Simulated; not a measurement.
RbCl (rock salt, space group No. 225) at seven volumes, the unnamed program at the PBE level (PAW), scaled uniformly. One row is withheld.

```json
[
 {"V (Å³/atom)": "34.197", "P (GPa)": "1.69", "gap on the k-mesh (eV)": "5.14"},
 {"V (Å³/atom)": "35.325", "P (GPa)": "1.02", "gap on the k-mesh (eV)": "5.03"},
 {"V (Å³/atom)": "36.452", "P (GPa)": "0.47", "gap on the k-mesh (eV)": "4.93"},
 {"V (Å³/atom)": "37.579", "P (GPa)": "0.00", "gap on the k-mesh (eV)": "4.83"},
 {"V (Å³/atom)": "38.707", "P (GPa)": "?", "gap on the k-mesh (eV)": "?"},
 {"V (Å³/atom)": "39.834", "P (GPa)": "-0.72", "gap on the k-mesh (eV)": "4.66"},
 {"V (Å³/atom)": "40.961", "P (GPa)": "-0.99", "gap on the k-mesh (eV)": "4.58"}
]
```

Fit the shown pressures and predict the withheld one.

P = (3/2)B₀(x^(7/2) − x^(5/2))[1 + (3/4)(B′ − 4)(x − 1)] with x = (V₀/V)^(2/3). Least squares on the six rows gives V₀ = 37.580 Å³/atom, B₀ = 14.2 GPa, B′ = 4.90. At V = 38.707, x = 0.9805 and P = -0.39 GPa. The run itself gave -0.39 GPa.

Do the same for the gap.

A parabola in y = ln(V/V₀) gives E_g = 4.83 + (-3.1)y + (2)y² eV; at y = 0.0295 that is 4.74 eV. The run gave 4.75 eV.

Space group Fm-3m (rock salt). The cell was relaxed with PBE under the symmetry of its start. Spin–orbit coupling is left out wherever it is not named.

Potentials: the later of the program's two PAW sets.
